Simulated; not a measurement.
In DFT-PBEsol with PAW potentials, Li in the fcc (Cu type) structure (Fm-3m) relaxes to a = 4.322 Å. Li has 12 nearest neighbours from 3.06 Å (cuboctahedral).

Electronic character: metallic (no gap).

The workflow started from a Materials Project entry (that database holds measured and hypothetical structures alike); the Crystallography Open Database files this formula in space group No. 225, but the cells were not matched. It is not the phase usual at ambient conditions (space group No. 229). The PBEsol relaxation kept the symmetry of its start; whether a distortion lowers the energy is not shown.

Potentials: the later of the program's two PAW sets.
